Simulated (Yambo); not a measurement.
Input:

```
BN
1.0
    2.50786     0.00000     0.00000
   -1.25393     2.17187     0.00000
    0.00000     0.00000    13.00000
B N
1 1
Cartesian
  1.25393   0.72396   0.00000
  0.00000   1.44792   0.00000
```

Workflow: PBE (Quantum ESPRESSO, PseudoDojo norm-conserving, 84 Ry, without SOC), then G0W0 in Yambo (12×12×1 Γ-centred k mesh, 45 bands and a 6 Ry block in the screening, 45 bands in G with the Bruneval-Gonze terminator, plasmon pole fitted at 27.2 eV, slab-truncated Coulomb interaction, stochastic integration of W near q = 0).

Task: Give the PBE and G0W0 gaps between the band edges found on this mesh, and say where the edges lie.

Result: Edges: K → K. PBE: 4.70 eV; G0W0: 7.26 eV. Among the k points computed, the smallest G0W0 gap is 6.43 eV, K → Γ. Convergence of the G0W0 settings was not tested. 

Geometry relaxed with PBE+D3(BJ).
